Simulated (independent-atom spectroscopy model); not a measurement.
## X-ray reflectivity of MgO / PbS / BN / La / Si

Calculated: specular X-ray reflectivity by Parratt recursion with Névot-Croce roughness and Henke factors; no beam divergence or background; θ is the grazing angle of incidence, not 2θ. Photon energy 17479.3 eV; layers from the top.

```
layer  density (g/cm³)  thickness (nm)  roughness of its top (nm)
  MgO             3.05              29                       0.64
  PbS             7.31            37.9                       0.49
   BN             2.03            29.1                       0.51
   La             5.76            5.32                       0.92
   Si             2.33       substrate                       0.21
```

```
θ (°)  log₁₀ R
 0.06     0.00
 0.07     0.00
 0.08     0.00
 0.09     0.00
  0.1     0.00
 0.11    -0.01
 0.12    -0.02
 0.13    -0.31
 0.14    -0.13
 0.15    -0.22
 0.16    -0.76
 0.17    -0.94
 0.18    -0.84
 0.19    -1.21
  0.2    -1.28
 0.21    -1.90
 0.22    -2.55
 0.23    -1.75
 0.24    -1.89
 0.25    -1.45
 0.26    -3.25
 0.27    -2.31
 0.28    -2.62
 0.29    -2.51
  0.3    -1.96
 0.31    -2.88
 0.32    -2.25
 0.33    -2.54
 0.34    -3.36
 0.35    -2.92
 0.36    -2.99
 0.37    -2.78
 0.38    -2.43
 0.39    -3.21
  0.4    -4.89
 0.41    -3.77
 0.42    -3.74
 0.43    -2.74
 0.44    -3.01
 0.45    -3.52
 0.46    -4.28
 0.47    -3.44
 0.48    -3.31
 0.49    -3.12
  0.5    -3.88
 0.51    -3.58
 0.52    -3.77
 0.53    -3.26
 0.54    -3.52
 0.55    -3.73
 0.56    -4.30
 0.57    -3.84
 0.58    -3.65
 0.59    -3.39
  0.6    -4.09
 0.61    -4.08
 0.62    -4.31
 0.63    -4.31
 0.64    -3.73
 0.65    -3.74
```

The reflectivity stays below one half from 0.16° on. Away from its ends the grid shows 15 minima deeper than 0.02 in log₁₀ R, and log₁₀ R is -3.7 at 0.65°. Above the critical angle this step would barely resolve the fastest fringes.
